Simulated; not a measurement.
BP (CsCl type, Pm-3m) under volume change, plane-wave PAW PBEsol, scaled uniformly.

| V (Å³/atom) | E − E(relaxed) (meV/atom) | P (GPa) |
|---|---|---|
| 8.864 | 41.5 | 16.50 |
| 9.156 | 17.4 | 10.04 |
| 9.449 | ? | ? |
| 9.741 | 0.0 | 0.00 |
| 10.033 | 3.8 | -4.12 |
| 10.325 | 14.7 | -7.68 |
| 10.618 | ? | ? |

Problem. Fill in the missing entries.

Solution. 
- 10.618, E − E(relaxed) (meV/atom): 31.5
- 10.618, P (GPa): -10.64
- 9.449, E − E(relaxed) (meV/atom): 4.2
- 9.449, P (GPa): 4.66

Problem. What does a third-order Birch–Murnaghan fit give for V₀, B₀ and B′?

Solution. V₀ = 9.74 Å³/atom, B₀ = 146 GPa, B′ = 3.9.

The start of the workflow was typed in or built on a structure type; neither database checked (COD, Materials Project) lists it. It is not the phase usual at ambient conditions (space group No. 216). The cell was relaxed with PBEsol under the symmetry of its start. At this level the phase is dynamically unstable (imaginary phonons). The volume moved by 16 % from the start of the relaxation. Its formation energy is positive at this level, so the cell may be metastable or incomplete.

Potentials: the earlier of the program's two PAW sets. The files were generated under PBE; for other functionals the program regenerates the frozen cores, and for LDA and PBEsol the local potential too.
